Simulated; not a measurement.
Relaxed-ion elastic tensor of TiNi3 in space group P6_3/mmc (No. 194; Ti on 2c, Ti on 2a, Ni on 6g, Ni on 6h) in GPa (Voigt order), the unnamed program at the r²SCAN level (PAW); density 8.17 g/cm³, 11.38 Å³ per atom.

```csv
,1,2,3,4,5,6
1,367,147,123,0.0,0.0,0.0
2,147,367,123,0.0,0.0,0.0
3,123,123,398,0.0,0.0,0.0
4,0.0,0.0,0.0,91.5,0.0,0.0
5,0.0,0.0,0.0,0.0,91.5,0.0
6,0.0,0.0,0.0,0.0,0.0,110
```

Is the crystal mechanically stable?

Yes: the smallest eigenvalue of C is 91.5 GPa.

Work out the Voigt, Reuss and Hill averages.

K_V = 213, K_R = 213, K_H = 213; G_V = 108, G_R = 106, G_H = 107 GPa.

Give Young's modulus, Poisson's ratio, Pugh's ratio and the universal anisotropy index.

E = 9KG/(3K + G) = 274 GPa; ν = 0.29; K/G = 2.00 (ductile by the Pugh limit of 1.75); A_U = 5G_V/G_R + K_V/K_R − 6 = 0.11.

Estimate the sound speeds and the Debye temperature.

v_l = √((K + 4G/3)/ρ) = 6600 m/s, v_t = √(G/ρ) = 3610 m/s, mean 4030 m/s; Θ = (h/k)(3n/4πV)^(1/3) v_m = 533 K.

Solve the Christoffel equation for the three sound speeds along x, y, z.

Eigenvalues of C_ijkl n_j n_l equal ρv². In km/s, slowest first: x 3.35, 3.67, 6.70; y 3.35, 3.67, 6.70; z 3.35, 3.35, 6.98.

How much does each axis shrink under pressure?

Linear compressibilities β_i = Σ_j S_ij (j = 1 to 3): x 1.6, y 1.6, z 1.5 per TPa.

The first step of the workflow began from a Materials Project structure, measured or hypothetical; the Crystallography Open Database files this formula in space group No. 194, but the cells were not matched. Its standing as an ambient phase is unchecked. Symmetry was held in the r²SCAN relaxation; its stability against distortions is not shown here. The run is not spin-polarised. As this level gives no gap, shear constants depend on the k-mesh and smearing (Fermi–Dirac, 0.1 eV here).

Potentials: the later of the program's two PAW sets.
